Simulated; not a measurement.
# Convex hull of Rb–Br

Level of theory: DFT PBE, scalar-relativistic, plane waves, PAW. Settings: cutoff 420 eV, Γ-centred meshes spaced at most about 0.3 Å⁻¹, and about 0.25 Å⁻¹ or finer for metals (2π included), Gaussian smearing. No spin polarisation.

Formation energies are uncorrected and refer to the elements' standard structures at the same level. The references include crystalline Br.

Temperature and zero-point effects are left out. Kohn–Sham gaps at this level usually fall short of measured ones. In RbBr2 P4/mmm an odd number of electrons in the primitive cell allows no gap without spin; a larger cell or a magnetic state could open one. A magnetic state wasn't ruled out in cells without spin, among them Rb4Br P4/mmm, RbBr2 P4/mmm, RbBr3 R-3m. The reference form of Br is held partly by dispersion forces, which this level lacks.

Database cells and invented structures were relaxed alike (other known phases may be missing); the table has the lowest at each composition. The lowest database cell of Rb (-0.002) lies slightly below the reference, and the hull starts from that value.

| phase | lowest structure | reached from | V (Å³/atom) | ΔE_f (eV/atom) | above hull (eV/atom) | gap on mesh (eV) |
| --- | --- | --- | --- | --- | --- | --- |
| Rb4Br | P4/mmm (No. 123) | ordered vacancies on the anion sites of antifluorite | 70.0 | -0.561 | 0.148 | 0.00 |
| RbBr | Fm-3m (No. 225) | a cell as deposited in COD | 43.2 | -1.770 | 0.000 | 4.19 |
| RbBr2 | P4/mmm (No. 123) | Rb between sheets of the Se type, stage 1 | 40.3 | -0.980 | 0.200 | 0.00 |
| RbBr3 | R-3m (No. 166) | random cell | 36.5 | -0.627 | 0.258 | 0.00 |

On the hull of the phases computed: RbBr.

Rb4Br in this cell would release 148 meV/atom by parting into 60.0 % Rb + 40.0 % RbBr (shares of atoms). RbBr2 in this cell would release 200 meV/atom by parting into 33.3 % Br + 66.7 % RbBr (shares of atoms). RbBr3 in this cell would release 258 meV/atom by parting into 50.0 % Br + 50.0 % RbBr (shares of atoms). Some types were kept out of the candidates beforehand, so the set may lack a known form.
